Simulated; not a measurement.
Formation energies in the Ir–Mo system, lowest calculated structure of each composition. Calculation: PBEsol (plane waves to 420 eV, PAW, scalar-relativistic). Element references, the lowest calculated here: Ir (Fm-3m), Mo (Im-3m).

| phase | x(Mo) | space group | E_f (eV/atom) |
|---|---|---|---|
| Ir | 0.000 | Fm-3m | 0.00 |
| MoIr2 | 0.333 | Fd-3m | 0.24 |
| MoIr | 0.500 | Pmma | -0.35 |
| Mo2Ir | 0.667 | I4/mcm | 0.00 |
| Mo3Ir | 0.750 | Pm-3n | -0.10 |
| Mo | 1.000 | Im-3m | 0.00 |

### Question
Construct the convex hull: which compounds lie on it, and how far above it are the others?

### Answer
For Mo2Ir, MoIr2 a lower structure may exist, so the energies are upper bounds and are not judged. On the hull: MoIr. Mo2Ir 0.23; Mo3Ir 0.07; MoIr2 0.48 eV/atom above.

### Question
Work out the energy of MoIr against the hull of the other phases.

### Answer
At x(Mo) = 0.500 the tie line joins Ir and Mo3Ir; the lever rule gives atom fractions 0.33 and 0.67. The mixture has E_f = 0.33 × (0.00) + 0.67 × (-0.10) = -0.07 eV/atom, and MoIr has -0.35. So MoIr → 0.67 Ir + 0.33 Mo3Ir costs 0.28 eV/atom: MoIr is stable against it.

Hull of the energies calculated here, no anion corrections, zero temperature, no zero-point energy; an uncalculated phase could lie lower. Values are rounded to 0.01 eV/atom. Not shown to be the ambient phase of their composition (a lower form may be missing, and a cell relaxed within its start's symmetry can be a saddle point): Mo2Ir (I4/mcm), MoIr2 (Fd-3m). Spin-orbit coupling is missing from these energies, which matters for elements this heavy. The compounds carry no spin polarisation.
